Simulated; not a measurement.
PW (CsCl type), relaxed with PBEsol (plane waves, PAW): a = b = c = 2.9859 Å, α = β = γ = 90.00°.

- ΔH_f (eV/atom) = -0.23
- B₀ by P(V) fit (GPa) = 278

Q: The same phase is relaxed and computed with PBE in the same code. What are the cell and these values now?

A: a = b = c = 3.0133 Å, α = β = γ = 90.00°.

- ΔH_f (eV/atom) = -0.12
- B₀ by P(V) fit (GPa) = 257

Constructed cells (a structure type filled with these elements, in neither database checked): PW, CsCl type. All cells were relaxed under the symmetry of their starts (and spin orders); stability against distortions was not tested throughout. Named crystals with no word on spin ran without spin polarisation. Scalar-relativistic: spin–orbit coupling is off unless named, which matters more the heavier the elements.

Potentials: the earlier of the program's two PAW sets. The files were generated under PBE; for other functionals the program regenerates the frozen cores, and for LDA and PBEsol the local potential too.

The program is a plane-wave DFT code.

Formation energies count from the lowest solids of the elements computed at the same level, not from gases.
